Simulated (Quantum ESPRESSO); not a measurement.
Field gradients of K$_{2}$BrCl from the PAW reconstruction of the field gradient on a scalar-relativistic PBE ground state (a modified build of Quantum ESPRESSO, JTH datasets). The input of pw.x:

```
&CONTROL
  calculation = 'scf'
  prefix = 'x'
  pseudo_dir = './pseudo'
  outdir = './out'
  tprnfor = .true.
/
&SYSTEM
  ibrav = 0
  nat = 4
  ntyp = 3
  ecutwfc = 50
  ecutrho = 200
  occupations = 'fixed'
  nbnd = 20
/
&ELECTRONS
  conv_thr = 1e-11
/
ATOMIC_SPECIES
K 39.098 K.GGA_PBE-JTH.UPF
Br 79.904 Br.GGA_PBE-JTH.UPF
Cl 35.450 Cl.GGA_PBE-JTH.UPF
CELL_PARAMETERS angstrom
    2.280634849849     1.316725144483     7.466433000000
   -2.280634849849     1.316725144483     7.466433000000
   -0.000000000000    -2.633450288967     7.466433000000
ATOMIC_POSITIONS crystal
K      0.746186000000     0.746186000000     0.746186000000
K      0.253814000000     0.253814000000     0.253814000000
Br     0.500000000000     0.500000000000     0.500000000000
Cl     0.000000000000     0.000000000000     0.000000000000
K_POINTS automatic
6 6 6 0 0 0
```
The cell comes from the Materials Project (a computed structure). It is K2BrCl in R-3m; whether this form has been observed was not checked. Stability against distortions was not tested.

Vzz is the sum of three terms, each taken along its main axis: the smooth valence density, the ions (nucleus and frozen core) with the augmentation charges of all other spheres, and the all-electron minus smooth density in the atom's own sphere. The split hangs on the datasets.  Cores are frozen. Against all-electron runs on small test molecules, this scheme's |Vzz| missed by −5 % on Br, −3 to −9 % on Cl.

```
site         smooth valence density  ions and other spheres  own sphere  Vzz (a.u.)
-----------  ----------------------  ----------------------  ----------  ----------
Br (atom 3)                  -0.015                   0.018         [?]         [?]
Cl (atom 4)                   0.016                  -0.019         [?]         [?]
```

Task: Some entries are withheld; supply them.

Result: 
- Br (atom 3), own sphere: 0.120
- Br (atom 3), Vzz (a.u.): 0.123
- Cl (atom 4), own sphere: -0.046
- Cl (atom 4), Vzz (a.u.): -0.049
